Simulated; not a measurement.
NbCl$_{4}$:
Space group C2/m (No. 12); a = 11.9052 Å, b = 6.8180 Å, c = 8.2557 Å, α = 90.00°, β = 131.66°, γ = 90.00°

| atom | site | symmetry | x | y | z |
|---|---|---|---|---|---|
| Nb | 4g | 2 | 0.0000 | 0.2194 | 0.0000 |
| Cl | 4i | m | 0.1864 | 0.5000 | 0.1566 |
| Cl | 4i | m | 0.2136 | 0.0000 | 0.1791 |
| Cl | 8j | 1 | 0.0287 | 0.2447 | 0.3045 |
(The calculation used a cell of 10 atoms; values per cell refer to that cell.)

Relaxed at zero pressure with r²SCAN+D4 (plane waves, PAW).

Task: The volume is lowered by 9 % and shape and atoms relax at that volume. What pressure results, and how do the axes share the change?

Result: 1.9 GPa; a -4.3 %, b -1.0 %, c -3.2 %; the energy rises by 12 meV/atom.

Task: The gap sampled on the k-mesh is 1.26 eV before. And after?

Result: 1.20 eV.

Task: Give the new structure.

Result: 
Space group C2/m (No. 12); a = 11.389 Å, b = 6.749 Å, c = 7.993 Å, α = 90.00°, β = 132.13°, γ = 90.00°

```csv
atom,site,symmetry,x,y,z
Nb,4g,2,0.0000,0.2197,0.0000
Cl,4i,m,0.1962,0.5000,0.1636
Cl,4i,m,0.2240,0.0000,0.1859
Cl,8j,1,0.0322,0.2449,0.3159
```

The phase is kept; no other phase was compared at this pressure.

The workflow started from a Materials Project entry (that database holds measured and hypothetical structures alike); the Crystallography Open Database files this formula in space group No. 12, but the cells were not matched. Whether it is the stable phase at ambient conditions was not checked. The cell was relaxed with r²SCAN+D4 under the symmetry of its start; its stability against distortions is not shown here. No spin polarisation was allowed. Spin–orbit coupling is left out wherever it is not named.

Potentials: the later of the program's two PAW sets.
